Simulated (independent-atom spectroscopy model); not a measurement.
## X-ray reflectivity of Nb₂O₅ / C / CuO / Al₂O₃

Calculated: specular X-ray reflectivity by Parratt recursion with Névot-Croce roughness and Henke factors; no beam divergence or background; θ is the grazing angle of incidence, not 2θ. Photon energy 6930.3 eV; layers from the top.

```csv
layer,density (g/cm³),thickness (nm),roughness of its top (nm)
Nb₂O₅,3.92,6.13,0.21
C,1.9,3.68,0.48
CuO,6.31,11.5,0.97
Al₂O₃,3.95,substrate,0.18
```

```tsv
θ (°)	log₁₀ R
0.1	-0.01
0.15	-0.02
0.2	-0.04
0.25	-0.05
0.3	-0.08
0.35	-0.23
0.4	-0.82
0.45	-0.77
0.5	-0.87
0.55	-1.22
0.6	-1.63
0.65	-1.71
0.7	-1.78
0.75	-2.11
0.8	-2.82
0.85	-3.40
0.9	-3.05
0.95	-3.18
1	-3.38
1.05	-3.01
1.1	-2.79
1.15	-2.85
1.2	-3.20
1.25	-3.88
1.3	-3.70
1.35	-3.40
1.4	-3.48
1.45	-3.92
1.5	-4.29
1.55	-3.84
1.6	-3.70
1.65	-3.93
1.7	-4.72
1.75	-4.95
1.8	-4.22
1.85	-4.16
1.9	-4.52
1.95	-4.86
2	-4.30
2.05	-4.05
```

The reflectivity stays below one half from 0.4° on. Away from its ends the grid shows 7 minima deeper than 0.02 in log₁₀ R, and log₁₀ R is -4.1 at 2.05°.
